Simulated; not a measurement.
The end point of a relaxation of Y. Space group P6₃/mmc (No. 194), hcp (Mg type). All values below come from PBEsol (plane waves to 420 eV, PAW, scalar-relativistic).

```xyz
2
Lattice="3.5988 0.0000 0.0000 -1.7994 3.1167 0.0000 0.0000 0.0000 5.5878" Properties=species:S:1:pos:R:3 pbc="T T T"
Y      0.0000     2.0778     4.1908
Y      1.7994     1.0389     1.3969
```

Volume per atom: 31.34 Å³
Density: 4.71 g/cm³
Band gap: no gap (metallic)
Density of states at the Fermi level: about 2.0 states/eV/atom (0.05 eV Fermi–Dirac broadening, 15×15×9 k-mesh)
Shortest distances: Y–Y 3.48 Å
k-mesh: 15×15×9

No spin polarisation in the result.

The run could not lose the symmetry of its start.

It was reached from a disturbed copy of a Im-3m (No. 229) cell (bcc (W type)), against which it lies -0.13 eV/atom.
